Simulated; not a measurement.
ZrO$_{2}$:
```cif
data_O4Zr2
_chemical_formula_sum 'Zr2 O4'
_space_group_name_H-M_alt 'P42/nmc :1'
_space_group_IT_number 137
_space_group_name_Hall 'P 4n 2n -1n'
_cell_length_a 3.55752
_cell_length_b 3.55752
_cell_length_c 5.11321
_cell_angle_alpha 90.000
_cell_angle_beta 90.000
_cell_angle_gamma 90.000
loop_
_space_group_symop_operation_xyz
  'x, y, z'
  '-y+1/2, x+1/2, z+1/2'
  '-x, -y, z'
  'y+1/2, -x+1/2, z+1/2'
  'x+1/2, -y+1/2, -z+1/2'
  '-y, -x, -z'
  '-x+1/2, y+1/2, -z+1/2'
  'y, x, -z'
  '-x+1/2, -y+1/2, -z+1/2'
  'y, -x, -z'
  'x+1/2, y+1/2, -z+1/2'
  '-y, x, -z'
  '-x, y, z'
  'y+1/2, x+1/2, z+1/2'
  'x, -y, z'
  '-y+1/2, -x+1/2, z+1/2'
loop_
_atom_site_label
_atom_site_type_symbol
_atom_site_symmetry_multiplicity
_atom_site_Wyckoff_symbol
_atom_site_fract_x
_atom_site_fract_y
_atom_site_fract_z
_atom_site_occupancy
Zr1 Zr 2 a 0.00000 0.00000 0.00000 1
O1 O 4 d 0.50000 0.00000 0.20656 1
```

Relaxed with LDA.

**Question.** Decompose the optical modes at the zone centre into irreducible representations, and say which are infrared and Raman allowed.

**Answer.** Point group 4/mmm: Γ_opt = A1g + A2u + 2B1g + B2u + 3Eg + 2Eu. Infrared: A2u, Eu. Raman: A1g, B1g, Eg.

**Question.** Assign frequencies (DFPT, plane-wave PAW LDA; without the LO–TO term).

**Answer.** Eg 142, Eu 144, A1g 269, B1g 321, A2u 334, Eu 440, Eg 461, B1g 598, Eg 647, B2u 660 cm⁻¹.

Subscripts of B labels follow the axes of the standard setting.

Space group P4_2/nmc. This is a known high-temperature phase of the composition, computed here at zero pressure and temperature. The cell was relaxed with LDA under the symmetry of its start; phonons on a q-mesh show no instability. The run is not spin-polarised.

Potentials: the earlier of the program's two PAW sets. The files were generated under PBE; for other functionals the program regenerates the frozen cores, and for LDA and PBEsol the local potential too.
